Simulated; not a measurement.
# From formation energies to a reaction energy: SnTe5

Computed with an electronic-structure code, DFT PBE, scalar-relativistic, plane waves, PAW. All cells share a 420 eV cutoff and Γ-centred k meshes spaced at most about 0.3 Å⁻¹ (about 0.25 or finer for metals, 2π included). No spin polarisation.

The zero of energy is the elements' standard structures at the same level; no fitted shifts are applied. The references include grey tin.

All energies are static (0 K, no zero-point motion). These runs have no spin–orbit coupling, which can matter for Te. The reference form of Te is held partly by dispersion forces, which this level lacks.

A trial structure of SnTe5 (reached from: ErCu5 type (F-43m); relaxed: space group F-43m (No. 216), a = 9.024 Å) has a formation energy of 0.424 eV/atom. At its composition the lowest mixture among the elements and 2 reference phases computed alike (others may be missing) consists of these:

```csv
phase,source,ΔE_f (eV/atom)
Te (solid),element,0.000
SnTe (Fm-3m),Materials Project,-0.288
```

Question: Write the balanced decomposition and find its energy per atom, per formula unit and per mole of formula units.

Answer: Balancing Sn and Te gives SnTe5 → 4 Te + SnTe. The left side holds 6 atoms, and the products take 4/6 (Te) and 2/6 (SnTe) of them. The mixture therefore lies at 4/6 × (0.000) + 2/6 × (-0.288) = -0.096 eV/atom. The reaction energy is -0.096 − (0.424) = -0.520 eV/atom. Times 6 atoms that is -3.120 eV per SnTe5, and times 96.485 it is -301 kJ per mole of SnTe5. Decomposition is downhill, so the trial structure is unstable against this mixture.
